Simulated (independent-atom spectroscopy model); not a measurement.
Simulated ion backscattering from a thin film (Rutherford cross sections with L'Ecuyer screening, mean atomic weights, no energy loss or resonances); ideal resolution, and atoms about as light as the ion give no peak. Conditions: 1.5 MeV ⁴He ions, scattering angle 170°.

Problem. Every element of the compound shows at least one peak. Which elements are present, and in what ratio?

```tsv
energy (keV)	relative intensity
320	4.5
544	57.7
829	58.4
1168	100.0
```

In this model the signal per atom, relative to the largest, is 0.0225 for the peak at 320, 0.0679 for the peak at 544, 0.195 for the peak at 829, 1.00 for the peak at 1168.

Solution. Al₆Cu₂B₄O₁₇. Assignments: 320 B, 544 O, 829 Al, 1168 Cu. Intensity over signal per atom gives B 4.5/0.0225 ≈ 200, O 57.7/0.0679 ≈ 850, Al 58.4/0.195 ≈ 300, Cu 100.0/1.00 ≈ 100, in the ratio 4 : 17 : 6 : 2.
